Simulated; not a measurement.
A run. Input:

Input:
```yaml
crystal:
  lattice:
    - [-3.2614415278, 3.2614415278, 2.9609194149]
    - [3.2614415278, -3.2614415278, 2.9609194149]
    - [3.2614415278, 3.2614415278, -2.9609194149]
  atoms:
    - { symbol: Hf, position: [0.75, 0.25, 0.5] }
    - { symbol: Hf, position: [0.0, 0.0, 0.0] }
    - { symbol: Si, position: [0.25, 0.75, 0.5] }
    - { symbol: Si, position: [0.5, 0.5, 0.0] }
    - { symbol: O, position: [0.1330415175, 0.3180883421, 0.8149531754] }
    - { symbol: O, position: [0.0680883421, 0.7531351668, 0.6850468246] }
    - { symbol: O, position: [0.5031351668, 0.3180883421, 0.1850468246] }
    - { symbol: O, position: [0.0680883421, 0.3830415175, 0.3149531754] }
    - { symbol: O, position: [0.6169584825, 0.9319116579, 0.6850468246] }
    - { symbol: O, position: [0.6819116579, 0.8669584825, 0.1850468246] }
    - { symbol: O, position: [0.2468648332, 0.9319116579, 0.3149531754] }
    - { symbol: O, position: [0.6819116579, 0.4968648332, 0.8149531754] }
kpoints:
  mp_grid: { grid: [6, 6, 6] }
basis: { xc_grid: 2 }
hamiltonian:
  xc: lda
  pseudopotentials: { kind: paw }
scf:
  occupations: { method: gaussian, width: 0.01 }
relax:
  f_tol: 0.002
  max_steps: 60
  cell: { stress_tol: 0.03 }
output: { eigenvalues: true }
```

Output (shortened):

```
Pseudopotential: Hf, paw, valence charge 26
Pseudopotential: Si, paw, valence charge 4
Pseudopotential: O, paw, valence charge 6
Functional definition: SPW92
Crystal: 12 atoms, lattice volume = 125.981 Å³
Basis set: ecut = 420 eV, 2441 PW (Γ), exchange–correlation on 80×80×80 points (8 copies of the dense FFT grid, shifted against one another)
Bands: 66, of which v1, the nominal top of the filled ones, is band 54 counted from 1 (53 counted from 0)
Symmetry: 16 space group operations
Space group: I41/amd (ITA 141), of the structure as read, at distance tolerance 5.0e-5 Å
k-points: 30 of 216
SCF iter   1: F=—  HF=-36632.543879 eV  |F-HF|=—  |Δ(HF+E_count)|=         —  Δρ=1.87e-2  dr2=4.07e-1  ethr=1.77e-3  ⟨swp⟩=6.2  Hψ=7896  notcnv=0  defer=25
preconditioner: auto → Resta (q_TF=auto, 2.659 Å⁻¹)
SCF iter   2: F=—  HF=-36632.434785 eV  |F-HF|=—  |Δ(HF+E_count)|=   1.09e-1  Δρ=4.44e-3  dr2=9.20e-3  ethr=3.77e-4  ⟨swp⟩=2.1  Hψ=3253  notcnv=0  defer=124
SCF iter   3: F=—  HF=-36632.431920 eV  |F-HF|=—  |Δ(HF+E_count)|=   2.86e-3  Δρ=2.24e-3  dr2=3.34e-3  ethr=8.52e-6  ⟨swp⟩=2.0  Hψ=3237  notcnv=0  defer=124
SCF iter   4: F=—  HF=-36632.431210 eV  |F-HF|=—  |Δ(HF+E_count)|=   7.09e-4  Δρ=5.91e-4  dr2=2.77e-4  ethr=3.10e-6  ⟨swp⟩=2.0  Hψ=3712  notcnv=0  defer=124
SCF iter   5: F=—  HF=-36632.430955 eV  |F-HF|=—  |Δ(HF+E_count)|=   2.55e-4  Δρ=1.46e-4  dr2=1.60e-5  ethr=2.56e-7  ⟨swp⟩=2.0  Hψ=2792  notcnv=0  defer=124
SCF iter   6: F=—  HF=-36632.430958 eV  |F-HF|=—  |Δ(HF+E_count)|=   3.10e-6  Δρ=3.04e-5  dr2=1.32e-6  ethr=1.48e-8  ⟨swp⟩=2.7  Hψ=3448  notcnv=0  defer=124
SCF iter   7: F=-36632.430958 eV  HF=-36632.430958 eV  |F-HF|=2.35e-8  |Δ(HF+E_count)|=   2.23e-7  Δρ=6.80e-6  dr2=6.72e-8  ethr=9.26e-11  ⟨swp⟩=9.4  Hψ=10060  notcnv=0
SCF 1 converged in 7 iterations: F = -36632.430958 eV  dr2 = 6.72e-8
relax step   1: F+E_penalty+E_count = -36632.43095794 eV  Δ(F+E_penalty+E_count) = +0.000e0 eV  max|allowed force component| = 9.023e-4 eV/Å  Δτ_max = 0.0000 Å  P = -0.008 GPa  Ω = 125.981 Å³  (7 SCF iters, dr2 threshold 1.00e-7 eV, accepted)
Crystal: 12 atoms, lattice volume = 125.981 Å³
iter 1 solved again at ethr=3.72e-7 eV; its pass at ethr=3.10e-3 eV (dr2=4.02e-4 eV) is discarded
SCF iter   1: F=—  HF=-36632.430958 eV  |F-HF|=—  |Δ(HF+E_count)|=         —  Δρ=6.97e-6  dr2=7.09e-8  ethr=3.72e-7  ⟨swp⟩=3.9  Hψ=13715  notcnv=0
preconditioner: auto → Resta (q_TF=auto, 2.659 Å⁻¹)
SCF iter   2: F=—  HF=-36632.430958 eV  |F-HF|=—  |Δ(HF+E_count)|=   3.63e-7  Δρ=3.99e-6  dr2=2.57e-8  ethr=6.56e-11  ⟨swp⟩=2.4  Hψ=3850  notcnv=0
SCF iter   3: F=—  HF=-36632.430958 eV  |F-HF|=—  |Δ(HF+E_count)|=  8.29e-10  Δρ=2.66e-6  dr2=7.04e-9  ethr=2.38e-11  ⟨swp⟩=2.0  Hψ=2700  notcnv=0
SCF iter   4: F=—  HF=-36632.430958 eV  |F-HF|=—  |Δ(HF+E_count)|=   1.35e-9  Δρ=6.29e-7  dr2=7.47e-10  ethr=6.52e-12  ⟨swp⟩=2.0  Hψ=2980  notcnv=0
SCF iter   5: F=—  HF=-36632.430958 eV  |F-HF|=—  |Δ(HF+E_count)|=  1.46e-11  Δρ=2.58e-7  dr2=5.39e-11  ethr=1.00e-12  ⟨swp⟩=2.4  Hψ=3406  notcnv=0
SCF iter   6: F=-36632.430958 eV  HF=-36632.430958 eV  |F-HF|=5.09e-11  |Δ(HF+E_count)|=  3.64e-11  Δρ=1.31e-7  dr2=1.59e-11  ethr=1.00e-12  ⟨swp⟩=4.4  Hψ=7029  notcnv=0
SCF 2 converged in 6 iterations: F = -36632.430958 eV  dr2 = 1.59e-11
relax step   2: F+E_penalty+E_count = -36632.43095795 eV  Δ(F+E_penalty+E_count) = -1.358e-8 eV  max|allowed force component| = 8.125e-4 eV/Å  Δτ_max = 0.0000 Å  P = -0.008 GPa  Ω = 125.981 Å³  stress off target by 1.04e-2 GPa  SCF on the basis re-selected at …
basis re-selected at this cell: Δ(F+E_penalty+E_count) = -1.358e-8 eV, ΔP =  0.000 GPa vs the last step
the relaxation is at rest under the 16 symmetry operations that the run kept from its start: a minimum is not shown …
SCF converged after 6 iterations
Free energy (F): -36632.430958 eV
Harris-Foulkes:  -36632.430958 eV  (|F-HF|=5.09e-11)
Internal energy: -36632.430958 eV  (E = F + TS)
E sigma→0 (E₀):  -36632.430958 eV
Fermi energy:    12.754417 eV
--- Per-component energies (eV) ---
  E_band       = -197.800499
  E_kinetic    = 2346.016302
  E_local      = -15890.815719  (includes V_loc(G=0)·N_el)
  E_nonlocal   = -2010.363241
  E_hartree    = 7104.429026
  E_xc         = -1289.364628
  E_vxc        = -1379.583397  (∫ρ·V_xc dr)
  E_paw        = -15525.259301  (= ΣΔE_a)
  E_vpaw       = 2528.067081  (= ΣTr[D̂ρ^β])
  E_aug_tail   = 0.020474  (compensation charges beyond the density's cutoff)
  E_ewald      = -11372.952390
  E_core_change = 5.858519  (= ΣΔE_core)
  E_smearing   =  0.000000  (= −TS)
  E_closure    = 0.000000  (closes the sum)
  Σ components = -36632.430958   (vs F -36632.430958, Δ=0.00e0)
  [band-id]    e_kinetic+e_local+e_nonlocal+2·e_hartree+e_vxc+e_vpaw+e_augmentation_tail = -197.800447   (vs E_band -197.800499, Δ=5.24e-5)
--- Forces (eV/Å), atoms counted from 1 ---
  atom   1  Hf     0.00000000     0.00000000     0.00000000
  atom   2  Hf     0.00000000     0.00000000     0.00000000
  atom   3  Si     0.00000000     0.00000000     0.00000000
  atom   4  Si     0.00000000     0.00000000     0.00000000
  atom   5  O      0.00000000    -0.00081248    -0.00075282
  atom   6  O      0.00081248     0.00000000    -0.00075282
  atom   7  O      0.00000000     0.00081248    -0.00075282
  atom   8  O     -0.00081248     0.00000000    -0.00075282
  atom   9  O      0.00000000     0.00081248     0.00075282
  atom  10  O      0.00081248     0.00000000     0.00075282
  atom  11  O      0.00000000    -0.00081248     0.00075282
  atom  12  O     -0.00081248     0.00000000     0.00075282
  max |Σ_I F_I| component: 1.95e-18 eV/Å
--- Stress (GPa, compression-positive) ---
       -0.010360       0.000000       0.000000
        0.000000      -0.010360       0.000000
        0.000000       0.000000      -0.003420
  P = ⅓ Tr σ = -0.0080 GPa (-0.080 kbar)
--- Band table (eV; the first three rows and the last of 30) ---
  k-point 0: bands = ["-50.0075", "-49.9973", "-18.9232", "-18.9232", "-18.8290", "-18.8171", "-18.7120", "-18.7120", "-9.0371", "-7.8966", "-7.0503", "-6.8941", "-6.4170", "-6.4170", "-6.3260", "-6.3260", "0.0480", "0.0508", "0.0588", "0.0588", "0.0778", …
  k-point 1: bands = ["-50.0068", "-49.9980", "-18.9292", "-18.9103", "-18.8372", "-18.8080", "-18.7276", "-18.7068", "-8.9297", "-7.9125", "-7.0057", "-6.8710", "-6.4809", "-6.4541", "-6.4343", "-6.3737", "0.0453", "0.0528", "0.0531", "0.0624", "0.0704", …
  k-point 2: bands = ["-50.0049", "-49.9998", "-18.9298", "-18.8768", "-18.8743", "-18.7690", "-18.7664", "-18.7080", "-8.6405", "-8.0098", "-6.8856", "-6.8072", "-6.6418", "-6.6221", "-6.5465", "-6.4997", "0.0435", "0.0442", "0.0533", "0.0593", "0.0606", …
  k-point 29: bands = ["-50.0024", "-50.0024", "-18.9399", "-18.9399", "-18.8247", "-18.8247", "-18.6978", "-18.6978", "-8.4056", "-8.4056", "-7.0814", "-7.0814", "-6.4552", "-6.4552", "-6.3066", "-6.3066", "0.0526", "0.0526", "0.0550", "0.0550", "0.0690", …
--- Relaxed structure (1 steps of the walk, 1 accepted, 1 SCFs on fresh bases) ---
  F+E_penalty+E_count = -36632.43095795 eV   max|allowed force component| = 8.125e-4 eV/Å   (the final SCF, on the basis selected at the relaxed cell)
  cell:  # Å, volume = 125.9812 Å³
    - [-3.2614415278, 3.2614415278, 2.9609194149]
    - [3.2614415278, -3.2614415278, 2.9609194149]
    - [3.2614415278, 3.2614415278, -2.9609194149]
  atoms:
    - { symbol: Hf, position: [0.7499999999999999, 0.25000000000000006, 0.49999999999999994] }
    - { symbol: Hf, position: [0.0, 0.0, 0.0] }
    - { symbol: Si, position: [0.25000000000000006, 0.7499999999999999, 0.49999999999999994] }
    - { symbol: Si, position: [0.5, 0.5, 0.0] }
    - { symbol: O, position: [0.13304151749999987, 0.318088342125, 0.8149531753749999] }
    - { symbol: O, position: [0.06808834212500006, 0.75313516675, 0.6850468246250001] }
    - { symbol: O, position: [0.50313516675, 0.3180883421250001, 0.185046824625] }
    - { symbol: O, position: [0.06808834212500002, 0.3830415174999999, 0.31495317537499995] }
    - { symbol: O, position: [0.6169584825000001, 0.931911657875, 0.685046824625] }
    - { symbol: O, position: [0.6819116578749999, 0.8669584824999998, 0.185046824625] }
    - { symbol: O, position: [0.24686483325000008, 0.931911657875, 0.31495317537499995] }
    - { symbol: O, position: [0.681911657875, 0.49686483324999986, 0.8149531753749999] }
```

Cost: around 30 core-seconds (rough) on shared cores.

Space group I4_1/amd. The LDA relaxation kept the symmetry of its start. No spin polarisation was allowed. Scalar-relativistic: spin–orbit coupling is off unless named, which matters more the heavier the elements.

Potentials: the later of the program's two PAW sets.

The program is a plane-wave DFT code.
